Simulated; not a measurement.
AlNi in space group Fd-3m (No. 227; Ni on 8b, Al on 8a) at seven volumes, the unnamed program at the PBEsol level (PAW), scaled uniformly. One row is withheld.

| V (Å³/atom) | P (GPa) |
|---|---|
| 10.986 | ? |
| 11.348 | 11.36 |
| 11.710 | 5.23 |
| 12.072 | 0.01 |
| 12.434 | -4.43 |
| 12.796 | -8.20 |
| 13.159 | -11.41 |

Q: Fit the shown pressures and predict the withheld one.

A: Third-order Birch–Murnaghan: P = (3/2)B₀(x^(7/2) − x^(5/2))[1 + (3/4)(B′ − 4)(x − 1)] with x = (V₀/V)^(2/3). Least squares on the six rows gives V₀ = 12.073 Å³/atom, B₀ = 160.1 GPa, B′ = 4.41. At V = 10.986, x = 1.0649 and P = 18.61 GPa. The run itself gave 18.59 GPa.

The start of the workflow was typed in or built on a structure type; neither database checked (COD, Materials Project) lists it. It is not the phase usual at ambient conditions (space group No. 221). The cell was relaxed with PBEsol under the symmetry of its start. At this level the phase is mechanically unstable. The workflow began spin-polarised and lost its moments.

Potentials: the earlier of the program's two PAW sets. The files were generated under PBE; for other functionals the program regenerates the frozen cores, and for LDA and PBEsol the local potential too.
